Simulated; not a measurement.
# Sn-119 Mössbauer parameters in SnSe2 under strain

Cell: an entry of the Crystallography Open Database (COD), relaxed with PBE at fixed cell and then changed (z stretched by 3 %, ions relaxed).

```xyz
3
Lattice="3.8110 0.0000 0.0000 -1.9055 3.3004 0.0000 0.0000 0.0000 6.3201" Properties=species:S:1:pos:R:3 pbc="T T T"
Sn    0.0000    0.0000    0.0000
Se    0.0000    2.2003    1.6081
Se    1.9055    1.1001    4.7120
```

Atom numbers follow the list; atoms alike are taken as one site, whose name carries the number of the first.

Method: Kohn–Sham DFT, PBE, plane waves and PAW, scalar-relativistic, 420 eV cutoff, Γ-centred 13×13×7 k-points, Fermi–Dirac smearing 0.02 eV.

Isomer shifts (against SnO₂) follow from the electron density at the nucleus, δ = α(ρ − ρ₀), with α = 0.099 mm s⁻¹ a₀³ and ρ₀ = 183191.44 a₀⁻³ from a line fitted to 8 measured compounds at this level of theory (rms miss 0.12 mm/s). ΔE_Q = ½eQV_zz(1 + η²/3)^½ with Q = -0.132 b for the 23.9 keV state.

Task: Give the isomer shift and quadrupole splitting of each Sn site.

Result: 

```tsv
site	atoms	first shell	ρ − ρ₀ (a₀⁻³)	δ (mm/s)	ΔE_Q (mm/s)	η
Sn	1	6 Se at 2.73 Å	13.7	1.36	0.03	0.00
```

The shift of Sn is between ionic Sn(IV) and covalent tin.

Without spin–orbit coupling (the program notes it for Sn) the gradients can shift by some per cent, and by up to a factor of two, as the program warns.

Timing: the run behind this (3 atoms in its input) took 48 s of wall time on one thread of Arm Neoverse V2, with a peak memory of 0.55 GiB. The command was `dft run input.yaml --threads 1 --pin off --max-ram 3072MiB --backend cpu --events-out ev --progress --plain --runs-dir out`. The host was shared, and the program was a development build.
